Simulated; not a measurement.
A run. Input:

Input:
```yaml
crystal:
  lattice:
    - [-2.79143, 2.79143, 5.501054]
    - [2.79143, -2.79143, 5.501054]
    - [2.79143, 2.79143, -5.501054]
  atoms:
    - { symbol: Zn, position: [0.75, 0.25, 0.5] }
    - { symbol: Zn, position: [0.0, 0.0, 0.0] }
    - { symbol: Sn, position: [0.25, 0.75, 0.5] }
    - { symbol: Sn, position: [0.5, 0.5, 0.0] }
    - { symbol: P, position: [0.1324, 0.125, 0.5074] }
    - { symbol: P, position: [0.6176, 0.625, 0.4926] }
    - { symbol: P, position: [0.375, 0.8676, 0.9926] }
    - { symbol: P, position: [0.875, 0.3824, 0.0074] }
kpoints:
  mp_grid: { grid: [6, 6, 6] }
basis: { xc_grid: 2 }
hamiltonian:
  xc: pbesol
  pseudopotentials: { kind: paw }
scf:
  occupations: { method: gaussian, width: 0.05 }
relax:
  f_tol: 0.02
  max_steps: 150
  cell: {}
output: { eigenvalues: true }
```

Output (shortened):

```
Pseudopotential: Zn, paw, valence charge 12
Pseudopotential: Sn, paw, valence charge 14
Pseudopotential: P, paw, valence charge 5
Functional definition: PBEsol
Crystal: 8 atoms, lattice volume = 171.459 Å³
Basis set: ecut = 420 eV, 3363 PW (Γ), exchange–correlation on 96×96×96 points (8 copies of the dense FFT grid, shifted against one another)
Bands: 44, of which v1, the nominal top of the filled ones, is band 36 counted from 1 (35 counted from 0)
Symmetry: 8 space group operations
Space group: I-42d (ITA 122), of the structure as read, at distance tolerance 5.6e-5 Å
k-points: 30 of 216 (time reversal used)
SCF iter   1: F=—  HF=-21422.125452 eV  |F-HF|=—  |Δ(HF+E_count)|=         —  Δρ=4.52e-3  dr2=4.11e-2  ethr=1.77e-3  ⟨swp⟩=10.5  Hψ=7129  notcnv=0
preconditioner: auto → Resta (q_TF=auto, 2.361 Å⁻¹)
SCF iter   2: F=—  HF=-21422.116094 eV  |F-HF|=—  |Δ(HF+E_count)|=   9.36e-3  Δρ=1.67e-3  dr2=6.23e-3  ethr=5.72e-5  ⟨swp⟩=2.0  Hψ=2320  notcnv=0  defer=62
SCF iter   3: F=—  HF=-21422.114895 eV  |F-HF|=—  |Δ(HF+E_count)|=   1.20e-3  Δρ=1.20e-3  dr2=1.86e-3  ethr=8.65e-6  ⟨swp⟩=2.8  Hψ=2759  notcnv=0  defer=62
SCF iter   4: F=—  HF=-21422.114233 eV  |F-HF|=—  |Δ(HF+E_count)|=   6.62e-4  Δρ=2.85e-4  dr2=1.78e-4  ethr=2.58e-6  ⟨swp⟩=2.0  Hψ=1880  notcnv=0  defer=62
SCF iter   5: F=—  HF=-21422.114275 eV  |F-HF|=—  |Δ(HF+E_count)|=   4.14e-5  Δρ=1.01e-4  dr2=2.81e-5  ethr=2.47e-7  ⟨swp⟩=2.0  Hψ=1936  notcnv=0  defer=62
SCF iter   6: F=—  HF=-21422.114236 eV  |F-HF|=—  |Δ(HF+E_count)|=   3.92e-5  Δρ=4.52e-5  dr2=3.98e-6  ethr=3.91e-8  ⟨swp⟩=2.1  Hψ=1986  notcnv=0  defer=62
SCF iter   7: F=-21422.114237 eV  HF=-21422.114237 eV  |F-HF|=3.72e-8  |Δ(HF+E_count)|=   1.58e-6  Δρ=6.09e-6  dr2=5.22e-8  ethr=1.39e-10  ⟨swp⟩=11.4  Hψ=8362  notcnv=0
SCF 1 converged in 7 iterations: F = -21422.114237 eV  dr2 = 5.22e-8
relax step   1: F+E_penalty+E_count = -21422.11423713 eV  Δ(F+E_penalty+E_count) = +0.000e0 eV  max|allowed force component| = 2.209e0 eV/Å  Δτ_max = 0.0000 Å  P = +6.233 GPa  Ω = 171.459 Å³  (7 SCF iters, dr2 threshold 1.00e-7 eV, accepted)
Crystal: 8 atoms, lattice volume = 181.757 Å³
Basis set: ecut = 420 eV, 3555 PW (Γ), exchange–correlation on 96×96×96 points (8 copies of the dense FFT grid, shifted against one another)
iter 1 solved again at ethr=2.00e-4 eV; its pass at ethr=3.10e-3 eV (dr2=1.44e-1 eV) is discarded
SCF iter   1: F=—  HF=-21422.985665 eV  |F-HF|=—  |Δ(HF+E_count)|=         —  Δρ=8.15e-3  dr2=1.46e-1  ethr=2.00e-4  ⟨swp⟩=2.0  Hψ=7774  notcnv=0
preconditioner: auto → Resta (q_TF=auto, 2.338 Å⁻¹)
SCF iter   2: F=—  HF=-21422.955363 eV  |F-HF|=—  |Δ(HF+E_count)|=   3.03e-2  Δρ=4.23e-3  dr2=3.22e-2  ethr=2.00e-4  ⟨swp⟩=2.2  Hψ=1777  notcnv=0
SCF iter   3: F=—  HF=-21422.950542 eV  |F-HF|=—  |Δ(HF+E_count)|=   4.82e-3  Δρ=9.37e-4  dr2=9.94e-4  ethr=4.47e-5  ⟨swp⟩=2.8  Hψ=2218  notcnv=0
SCF iter   4: F=—  HF=-21422.950780 eV  |F-HF|=—  |Δ(HF+E_count)|=   2.38e-4  Δρ=8.14e-4  dr2=8.01e-4  ethr=1.38e-6  ⟨swp⟩=2.6  Hψ=2542  notcnv=0
SCF iter   5: F=—  HF=-21422.950499 eV  |F-HF|=—  |Δ(HF+E_count)|=   2.82e-4  Δρ=3.01e-4  dr2=1.26e-4  ethr=1.11e-6  ⟨swp⟩=2.0  Hψ=1671  notcnv=0
SCF iter   6: F=—  HF=-21422.950427 eV  |F-HF|=—  |Δ(HF+E_count)|=   7.18e-5  Δρ=6.21e-5  dr2=6.81e-6  ethr=1.74e-7  ⟨swp⟩=2.5  Hψ=2221  notcnv=0
SCF iter   7: F=-21422.950428 eV  HF=-21422.950428 eV  |F-HF|=1.42e-7  |Δ(HF+E_count)|=   1.58e-6  Δρ=7.34e-6  dr2=1.61e-7  ethr=1.11e-9  ⟨swp⟩=6.6  Hψ=7510  notcnv=0
SCF 2 converged in 7 iterations: F = -21422.950428 eV  dr2 = 1.61e-7
relax step   2: F+E_penalty+E_count = -21422.95042847 eV  Δ(F+E_penalty+E_count) = -8.362e-1 eV  max|allowed force component| = 2.180e-1 eV/Å  Δτ_max = 0.1502 Å  P = -1.179 GPa  Ω = 181.757 Å³  energy of the carried Pulay correction = -3.889e-3 eV  (7 SCF …
Crystal: 8 atoms, lattice volume = 178.412 Å³
Basis set: ecut = 420 eV, 3491 PW (Γ), exchange–correlation on 96×96×96 points (8 copies of the dense FFT grid, shifted against one another)
iter 1 solved again at ethr=9.67e-6 eV; its pass at ethr=3.10e-3 eV (dr2=6.96e-3 eV) is discarded
SCF iter   1: F=—  HF=-21422.981320 eV  |F-HF|=—  |Δ(HF+E_count)|=         —  Δρ=2.26e-3  dr2=7.20e-3  ethr=9.67e-6  ⟨swp⟩=2.0  Hψ=7402  notcnv=0
preconditioner: auto → Resta (q_TF=auto, 2.345 Å⁻¹)
SCF iter   2: F=—  HF=-21422.980008 eV  |F-HF|=—  |Δ(HF+E_count)|=   1.31e-3  Δρ=8.66e-4  dr2=1.51e-3  ethr=9.67e-6  ⟨swp⟩=2.0  Hψ=1695  notcnv=0
SCF iter   3: F=—  HF=-21422.979846 eV  |F-HF|=—  |Δ(HF+E_count)|=   1.62e-4  Δρ=8.03e-4  dr2=6.31e-4  ethr=2.10e-6  ⟨swp⟩=2.0  Hψ=1980  notcnv=0
SCF iter   4: F=—  HF=-21422.979588 eV  |F-HF|=—  |Δ(HF+E_count)|=   2.58e-4  Δρ=1.22e-4  dr2=3.35e-5  ethr=8.77e-7  ⟨swp⟩=2.0  Hψ=1767  notcnv=0
SCF iter   5: F=—  HF=-21422.979597 eV  |F-HF|=—  |Δ(HF+E_count)|=   9.08e-6  Δρ=4.07e-5  dr2=3.32e-6  ethr=4.66e-8  ⟨swp⟩=2.5  Hψ=1923  notcnv=0
SCF iter   6: F=-21422.979599 eV  HF=-21422.979599 eV  |F-HF|=9.34e-8  |Δ(HF+E_count)|=   1.42e-6  Δρ=7.80e-6  dr2=1.07e-7  ethr=1.11e-9  ⟨swp⟩=8.0  Hψ=6398  notcnv=0
SCF 3 converged in 6 iterations: F = -21422.979599 eV  dr2 = 1.07e-7
relax step   3: F+E_penalty+E_count = -21422.97959887 eV  Δ(F+E_penalty+E_count) = -2.917e-2 eV  max|allowed force component| = 7.949e-3 eV/Å  Δτ_max = 0.0264 Å  P = -0.062 GPa  Ω = 178.412 Å³  energy of the carried Pulay correction = -2.651e-3 eV  (6 SCF …
Crystal: 8 atoms, lattice volume = 178.236 Å³
iter 1 solved again at ethr=3.91e-8 eV; its pass at ethr=3.10e-3 eV (dr2=2.82e-5 eV) is discarded
SCF iter   1: F=—  HF=-21422.979814 eV  |F-HF|=—  |Δ(HF+E_count)|=         —  Δρ=1.30e-4  dr2=2.61e-5  ethr=3.91e-8  ⟨swp⟩=3.3  Hψ=6994  notcnv=0
preconditioner: auto → Resta (q_TF=auto, 2.346 Å⁻¹)
SCF iter   2: F=—  HF=-21422.979814 eV  |F-HF|=—  |Δ(HF+E_count)|=   2.79e-7  Δρ=5.90e-5  dr2=6.86e-6  ethr=3.63e-8  ⟨swp⟩=2.0  Hψ=1601  notcnv=0
SCF iter   3: F=—  HF=-21422.979771 eV  |F-HF|=—  |Δ(HF+E_count)|=   4.33e-5  Δρ=5.11e-5  dr2=2.76e-6  ethr=9.53e-9  ⟨swp⟩=2.0  Hψ=1980  notcnv=0
SCF iter   4: F=—  HF=-21422.979770 eV  |F-HF|=—  |Δ(HF+E_count)|=   1.03e-6  Δρ=9.01e-6  dr2=1.80e-7  ethr=3.84e-9  ⟨swp⟩=2.0  Hψ=1894  notcnv=0
SCF iter   5: F=-21422.979770 eV  HF=-21422.979770 eV  |F-HF|=4.70e-9  |Δ(HF+E_count)|=   5.49e-8  Δρ=2.22e-6  dr2=1.16e-8  ethr=2.88e-11  ⟨swp⟩=5.3  Hψ=6812  notcnv=0
SCF 4 converged in 5 iterations: F = -21422.979770 eV  dr2 = 1.16e-8
relax step   4: F+E_penalty+E_count = -21422.97976961 eV  Δ(F+E_penalty+E_count) = -1.707e-4 eV  max|allowed force component| = 6.751e-4 eV/Å  Δτ_max = 0.0012 Å  P = +0.003 GPa  Ω = 178.236 Å³  energy of the carried Pulay correction = -2.585e-3 eV  (5 SCF …
Crystal: 8 atoms, lattice volume = 178.236 Å³
iter 1 solved again at ethr=1.50e-6 eV; its pass at ethr=3.10e-3 eV (dr2=1.08e-3 eV) is discarded
SCF iter   1: F=—  HF=-21422.981869 eV  |F-HF|=—  |Δ(HF+E_count)|=         —  Δρ=2.42e-4  dr2=3.10e-6  ethr=1.50e-6  ⟨swp⟩=3.3  Hψ=9832  notcnv=0
preconditioner: auto → Resta (q_TF=auto, 2.346 Å⁻¹)
SCF iter   2: F=—  HF=-21422.982397 eV  |F-HF|=—  |Δ(HF+E_count)|=   5.27e-4  Δρ=1.29e-4  dr2=2.40e-6  ethr=4.31e-9  ⟨swp⟩=3.0  Hψ=2738  notcnv=0
SCF iter   3: F=—  HF=-21422.982551 eV  |F-HF|=—  |Δ(HF+E_count)|=   1.54e-4  Δρ=4.55e-5  dr2=1.34e-7  ethr=3.33e-9  ⟨swp⟩=2.0  Hψ=1936  notcnv=0
SCF iter   4: F=—  HF=-21422.982575 eV  |F-HF|=—  |Δ(HF+E_count)|=   2.40e-5  Δρ=2.13e-6  dr2=2.19e-9  ethr=1.87e-10  ⟨swp⟩=2.0  Hψ=2059  notcnv=0
SCF iter   5: F=—  HF=-21422.982575 eV  |F-HF|=—  |Δ(HF+E_count)|=   1.17e-8  Δρ=1.36e-6  dr2=7.29e-10  ethr=3.05e-12  ⟨swp⟩=2.8  Hψ=2480  notcnv=0
SCF iter   6: F=-21422.982575 eV  HF=-21422.982575 eV  |F-HF|=8.19e-10  |Δ(HF+E_count)|=   1.03e-8  Δρ=3.31e-7  dr2=4.08e-11  ethr=1.00e-12  ⟨swp⟩=5.9  Hψ=6804  notcnv=0
SCF 5 converged in 6 iterations: F = -21422.982575 eV  dr2 = 4.08e-11
relax step   5: F+E_penalty+E_count = -21422.98257522 eV  Δ(F+E_penalty+E_count) = -2.806e-3 eV  max|allowed force component| = 6.279e-4 eV/Å  Δτ_max = 0.0000 Å  P = +0.010 GPa  Ω = 178.236 Å³  stress off target by 1.05e-2 GPa  SCF on the basis re-selected at …
basis re-selected at this cell: Δ(F+E_penalty+E_count) = -2.806e-3 eV, ΔP = +0.007 GPa vs the last step
the relaxation is at rest under the 8 symmetry operations that the run kept from its start: a minimum is not shown …
SCF converged after 6 iterations
Free energy (F): -21422.982575 eV
Harris-Foulkes:  -21422.982575 eV  (|F-HF|=8.19e-10)
Internal energy: -21422.982575 eV  (E = F + TS)
E sigma→0 (E₀):  -21422.982575 eV
Fermi energy:    7.787864 eV
--- Per-component energies (eV) ---
  E_band       = -200.488845
  E_kinetic    = 917.685716
  E_local      = -6332.818628  (includes V_loc(G=0)·N_el)
  E_nonlocal   = 1301.526272
  E_hartree    = 2992.870870
  E_xc         = -1273.076441
  E_vxc        = -541.096558  (∫ρ·V_xc dr)
  E_paw        = -13928.646896  (= ΣΔE_a)
  E_vpaw       = -1531.527141  (= ΣTr[D̂ρ^β])
  E_aug_tail   = -0.000695  (compensation charges beyond the density's cutoff)
  E_ewald      = -5102.871545
  E_core_change = 2.348774  (= ΣΔE_core)
  E_smearing   =  0.000000  (= −TS)
  E_closure    = 0.000000  (closes the sum)
  Σ components = -21422.982575   (vs F -21422.982575, Δ=0.00e0)
  [band-id]    e_kinetic+e_local+e_nonlocal+2·e_hartree+e_vxc+e_vpaw+e_augmentation_tail = -200.489296   (vs E_band -200.488845, Δ=-4.51e-4)
--- Forces (eV/Å), atoms counted from 1 ---
  atom   1  Zn     0.00000000     0.00000000     0.00000000
  atom   2  Zn     0.00000000     0.00000000     0.00000000
  atom   3  Sn     0.00000000     0.00000000     0.00000000
  atom   4  Sn     0.00000000     0.00000000     0.00000000
  atom   5  P      0.00000000    -0.00062788     0.00000000
  atom   6  P      0.00000000     0.00062788     0.00000000
  atom   7  P      0.00062788     0.00000000     0.00000000
  atom   8  P     -0.00062788     0.00000000     0.00000000
  max |Σ_I F_I| component: 4.86e-17 eV/Å
--- Stress (GPa, compression-positive) ---
        0.010493       0.000000       0.000000
        0.000000       0.010493       0.000000
        0.000000       0.000000       0.008174
  P = ⅓ Tr σ = 0.0097 GPa (0.097 kbar)
--- Band table (eV; the first three rows and the last of 30) ---
  k-point 0: bands = ["-14.1685", "-14.1675", "-14.1675", "-14.1481", "-14.1356", "-14.1356", "-14.1021", "-14.0977", "-14.0921", "-14.0874", "-5.0610", "-2.6279", "-2.5989", "-2.5989", "-0.5571", "0.4468", "0.4468", "0.4494", "0.5340", "0.5663", "0.6317", …
  k-point 1: bands = ["-14.1698", "-14.1669", "-14.1638", "-14.1493", "-14.1379", "-14.1373", "-14.1005", "-14.0968", "-14.0922", "-14.0878", "-4.8674", "-2.8570", "-2.7966", "-2.6213", "-0.3625", "0.2886", "0.4469", "0.4518", "0.5812", "0.6004", "0.6235", …
  k-point 2: bands = ["-14.1691", "-14.1659", "-14.1580", "-14.1514", "-14.1426", "-14.1416", "-14.0972", "-14.0945", "-14.0927", "-14.0893", "-4.3376", "-3.2881", "-3.1032", "-2.7642", "-0.0516", "0.1569", "0.4470", "0.4569", "0.5790", "0.6121", "0.6137", …
  k-point 29: bands = ["-14.1742", "-14.1742", "-14.1582", "-14.1582", "-14.1286", "-14.1286", "-14.1037", "-14.1037", "-14.0861", "-14.0861", "-4.1804", "-4.1804", "-2.6322", "-2.6322", "0.0098", "0.0098", "0.4813", "0.4813", "0.5085", "0.5085", "0.6873", …
--- Relaxed structure (4 steps of the walk, 4 accepted, 1 SCFs on fresh bases) ---
  F+E_penalty+E_count = -21422.98257522 eV   max|allowed force component| = 6.279e-4 eV/Å   (the final SCF, on the basis selected at the relaxed cell)
  cell:  # Å, volume = 178.2363 Å³
    - [-2.8106554877367174, 2.8106554877367174, 5.640543370532932]
    - [2.8106554877367174, -2.8106554877367174, 5.640543370532932]
    - [2.8106554877367174, 2.8106554877367174, -5.640543370532932]
  atoms:
    - { symbol: Zn, position: [0.75, 0.25, 0.5] }
    - { symbol: Zn, position: [0.0, -6.214461677265088e-19, -5.437653967606947e-19] }
    - { symbol: Sn, position: [0.25, 0.75, 0.5] }
    - { symbol: Sn, position: [0.5, 0.5, -1.4195750747613915e-18] }
    - { symbol: P, position: [0.10055718644597889, 0.125, 0.4755571864459789] }
    - { symbol: P, position: [0.6494428135540213, 0.6250000000000001, 0.5244428135540211] }
    - { symbol: P, position: [0.375, 0.8994428135540211, 1.024442813554021] }
    - { symbol: P, position: [0.875, 0.3505571864459788, -0.02444281355402117] }
```

Cost: roughly 2.5 core-minutes on shared cores.

Symmetry was held in the PBEsol relaxation. Spin–orbit coupling is left out wherever it is not named.

Potentials: the later of the program's two PAW sets.

The program is a plane-wave DFT code.
